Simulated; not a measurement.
GaS:
```xyz
8
Lattice="3.5800 0.0000 0.0000 -1.7900 3.1004 0.0000 0.0000 0.0000 15.5908" Properties=species:S:1:pos:R:3 pbc="T T T"
Ga     0.0000     2.0669     2.6795
Ga     1.7900     1.0335    10.4750
Ga     0.0000     2.0669     5.1159
Ga     1.7900     1.0335    12.9113
S      0.0000     2.0669     9.4075
S      1.7900     1.0335     1.6121
S      0.0000     2.0669    13.9788
S      1.7900     1.0335     6.1834
```

The unnamed program at the r²SCAN+D4 level (PAW) gives a gap of 1.92 eV without spin–orbit coupling, maximum at Γ, minimum at M.

Question: What happens when spin–orbit coupling is switched on?

Answer: The gap is nearly the same, to 1.92 eV; maximum at Γ, minimum at M.

Question: Give the electron effective mass with spin–orbit coupling.

Answer: 0.26, 0.78, 4.2 mₑ (principal values).

Question: Give the hole effective mass with spin–orbit coupling.

Answer: 0.18, 3.5, 3.5 mₑ (principal values).

Space group P6_3/mmc. The r²SCAN+D4 relaxation kept the symmetry of its start; phonons on a q-mesh show no instability.

Potentials: the later of the program's two PAW sets.
